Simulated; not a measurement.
A starting guess for SnGe:

```yaml
crystal:
  lattice:
    - [3.31322, 0.00000, 0.00000]
    - [0.00000, 3.31322, 0.00000]
    - [0.00000, 0.00000, 3.31322]
  atoms:
    - { symbol: Sn, position: [0.00000, 0.00000, 0.00000] }
    - { symbol: Ge, position: [0.50000, 0.50000, 0.50000] }
```

**Question.** What pressure does DFT-PBE with PAW potentials find here?

**Answer.** 23.6 GPa.

**Question.** Cell and atoms are relaxed under the start's symmetry. What changes?

**Answer.** The volume grows by 27.4 % and the energy changes by -292 meV/atom; space group Pm-3m. Structure at the end of this first relaxation, on a coarse k-mesh:
```yaml
crystal:
  lattice:
    - [3.59201, 0.00000, 0.00000]
    - [0.00000, 3.59201, 0.00000]
    - [0.00000, 0.00000, 3.59201]
  atoms:
    - { symbol: Sn, position: [0.00000, 0.00000, 0.00000] }
    - { symbol: Ge, position: [0.50000, 0.50000, 0.50000] }
```

The cell is a constructed one: a structure type filled with these elements; neither database checked (COD, Materials Project) lists it. Its standing as an ambient phase is unchecked. The PBE relaxation kept the symmetry of its start; whether a distortion lowers the energy is not shown. Scalar-relativistic: spin–orbit coupling is off unless named, which matters more the heavier the elements.

Potentials: the later of the program's two PAW sets.
